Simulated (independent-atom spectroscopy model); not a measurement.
Simulated ion backscattering from a thin film (Rutherford cross sections with L'Ecuyer screening, mean atomic weights, no energy loss or resonances); ideal resolution, and atoms about as light as the ion give no peak. Conditions: 2.3 MeV ⁴He ions, scattering angle 165°.

Q: Which composition gives this spectrum?

```csv
energy (keV),relative intensity
1835,7.1
2033,100.0
2051,46.4
2081,30.2
```

In this model the signal per atom, relative to the largest, is 0.235 for the peak at 1835, 0.661 for the peak at 2033, 0.767 for the peak at 2051, 1.00 for the peak at 2081.

A. Ba₂Gd₂GaTe₅
B. Ba₂Gd₃GaTe₁₀
C. Ba₂GdGaTe₅
D. Ba₂GdGa₃Te₅

A: C. Assignments: 1835 Ga, 2033 Te, 2051 Ba, 2081 Gd. Intensity over signal per atom gives Ga 7.1/0.235 ≈ 30, Te 100.0/0.661 ≈ 150, Ba 46.4/0.767 ≈ 60, Gd 30.2/1.00 ≈ 30, in the ratio 1 : 5 : 2 : 1.
